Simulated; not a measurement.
Ti$_{2}$NOSe:
```
CELL_PARAMETERS angstrom
      3.10504     0.00000     0.00000
     -1.55252     2.68905     0.00000
      0.00000     0.00000    36.00000
ATOMIC_POSITIONS crystal
  O  0.00000 0.00000 0.42951
  Ti 0.33333 0.66667 0.45422
  N  0.66667 0.33333 0.48912
  Ti 0.00000 0.00000 0.52111
  Se 0.33333 0.66667 0.57049
```
Free-standing layer in the xy plane with vacuum along z and no interaction between images.

Relaxed with PBE.

Q: All from the unnamed program at the PBE level (PAW), unless another level is named. Give the highest zone-centre frequency.

A: 68.4 meV.

Q: And the dynamical stability at Γ?

A: no clearly imaginary mode.

Space group P3m1 (Janus MXene-type). The layer was typed in or built on a layer type; whether it exists free-standing was not checked. The cell was relaxed with PBE under the symmetry of its start. The workflow began spin-polarised and lost its moments.

Potentials: the later of the program's two PAW sets.
